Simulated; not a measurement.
Starting cell, MgSe (rock salt):

```xyz
2
Lattice="0.0000 2.7361 2.7361 2.7361 0.0000 2.7361 2.7361 2.7361 0.0000" Properties=species:S:1:pos:R:3 pbc="T T T"
Se     0.0000     0.0000     0.0000
Mg     2.7361     2.7361     2.7361
```

Scan: atom 1 (Se, nearest neighbour Mg at 2.736 Å; its periodic images, 3.9 Å or more away, move with it) is displaced along Cartesian x, direction (1.000, 0.000, 0.000) in Cartesian axes, by s. The other atoms stay.

Level of theory: r2SCAN (plane waves to 500 eV, PAW, scalar-relativistic). k mesh 8×8×8 (Γ-centred), Fermi-Dirac smearing 0.05 eV. The energy includes the smearing's −TS. MgSe was relaxed with its symmetry unable to fall. The zero of ΔE is the undisplaced structure.

```
s (Å)   ΔE (meV/cell)
------  -------------
-0.270       withheld
-0.216           60.8
-0.162           32.3
-0.108           13.8
-0.054            3.3
0.000             0.0
0.054             3.3
0.108            13.8
0.162            32.3
0.216            60.8
0.270        withheld
```

Problem. Fit an even polynomial form (powers 2, 4) to the given rows and predict ΔE at s = -0.270.

Solution. Least squares on the 9 given rows: ΔE = (1139)·s² + (3516)·s⁴, in meV/cell with s in Å; root-mean-square residual 0.03 meV/cell. At -0.270 the fit gives 101.7 meV/cell; the calculation gives 101.9 meV/cell, so the extrapolation is off by -0.2 (-0.2 %). The quadratic term alone would give 83.0 meV/cell.

(A displaced cell: forces are minus the slopes of the energy, force constants its curvatures, and phonons follow from these.)
